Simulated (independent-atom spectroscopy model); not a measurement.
## K₄HgAs₂: electron backscattering and penetration

Material: K₄HgAs₂, density 3.17 g/cm³ (from a cell in the Crystallography Open Database). Simulated by single-scattering Monte Carlo in a thick homogeneous target (6000 tracks per energy, so values carry statistical noise): Dirac partial-wave elastic cross sections of free atoms and continuous slowing down by the Joy-Luo formula, without straggling or secondary electrons. Tracks are followed down to 3 % of the beam energy or 100 eV, whichever is larger.

Beam tilt 0° from the normal.

```
beam (keV)  backscatter coefficient  mean exit energy / beam energy  depth holding 99 % of tracks (nm)  median deposition depth (nm)  radius holding 90 % of exits (nm)
         2                     0.33                            0.70                                 94                            27                                 42
         3                     0.34                            0.71                                160                            49                                 75
        10                     0.35                            0.72                                970                           300                                520
```

Run: 0.53 s of CPU time on 1 thread of Intel(R) Xeon(R) Processor @ 2.60GHz (shared host), peak memory 0.87 GiB.
